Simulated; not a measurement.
Task: Name crystals whose computed values (DFT-PBEsol with PAW potentials) fall in these windows: highest Γ mode, no LO–TO term (cm⁻¹) 120 to 150; B₀ by P(V) fit (GPa) 36 to 44.

Result: 

| crystal | highest Γ mode, no LO–TO term (cm⁻¹) | B₀ by P(V) fit (GPa) |
|---|---|---|
| InSb, Cmcm (In on 4c, In on 8f, Sb on 4c, Sb on 8f) | 134 | 40.8 |
| Y, 9R (Sm type) | 135 | 42.0 |
| Y, dhcp (α-La type) | 142 | 42.0 |
| MgTl, CsCl type | 149 | 39.7 |
Others may fit too.

Not the usual ambient phase: InSb, Cmcm (In on 4c, In on 8f, Sb on 4c, Sb on 8f); Y, 9R (Sm type); Y, dhcp (α-La type). Standing as an ambient phase not checked: MgTl, CsCl type. Began spin-polarised and lost the moments: Y, 9R (Sm type); Y, dhcp (α-La type). All cells were relaxed under the symmetry of their starts (and spin orders); stability against distortions was not tested throughout. Scalar-relativistic: spin–orbit coupling is off unless named, which matters more the heavier the elements.

Potentials: the later of the program's two PAW sets.
